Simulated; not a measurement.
Problem. Each is relaxed and computed with PBE (plane waves, PAW). Which is the only metal?
(A) SiC, Pnma (Si on 4c, C on 4c)
(B) SiGe, Pmma (Si on 2e, Si on 2f, Ge on 2e, Ge on 2f)
(C) VSi, NiAs type
(D) SiSe2, Ibam (Se on 8j, Si on 4a)

Solution. C, VSi, NiAs type. VSi: metal; SiC: gap 2.54 eV (indirect); SiSe2: gap 2.21 eV (indirect); SiGe: gap 0.37 eV (indirect). Constructed cells (a structure type filled with these elements, in neither database checked): VSi, NiAs type. Typed or built starts, not in the databases checked: SiC, Pnma (Si on 4c, C on 4c); SiGe, Pmma (Si on 2e, Si on 2f, Ge on 2e, Ge on 2f). Not the usual ambient phase: SiC, Pnma (Si on 4c, C on 4c). Relaxed far from the usual cell of the phase: SiSe2, Ibam (Se on 8j, Si on 4a). Began spin-polarised and lost the moments: VSi, NiAs type. Weakly bound layers, chains or molecules computed without a dispersion correction, so cells and soft constants are ill determined: SiSe2, Ibam (Se on 8j, Si on 4a). All cells were relaxed under the symmetry of their starts (and spin orders); stability against distortions was not tested throughout. Scalar-relativistic: spin–orbit coupling is off unless named, which matters more the heavier the elements.

Potentials: the later of the program's two PAW sets.
